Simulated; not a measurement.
LaN (rock salt, space group No. 225) at seven volumes, DFT-r²SCAN with PAW potentials, scaled uniformly. One row is withheld.

```csv
V (Å³/atom),P (GPa)
16.984,14.65
17.543,9.30
18.103,4.29
18.663,0.01
19.223,-3.65
19.783,?
20.343,-9.44
```

Task: Fit the shown pressures and predict the withheld one.

Result: P = (3/2)B₀(x^(7/2) − x^(5/2))[1 + (3/4)(B′ − 4)(x − 1)] with x = (V₀/V)^(2/3). Least squares on the six rows gives V₀ = 18.673 Å³/atom, B₀ = 130 GPa, B′ = 3.75. At V = 19.783, x = 0.9622 and P = -6.74 GPa. The run itself gave -6.77 GPa.

Space group Fm-3m (rock salt). The start of the workflow was typed in or built on a structure type; the Crystallography Open Database files this formula in space group No. 225, but the cells were not matched. Whether it is the stable phase at ambient conditions was not checked. Symmetry was held in the r²SCAN relaxation; its stability against distortions is not shown here. Scalar-relativistic: spin–orbit coupling is off unless named, which matters more the heavier the elements.

Potentials: the earlier of the program's two PAW sets.
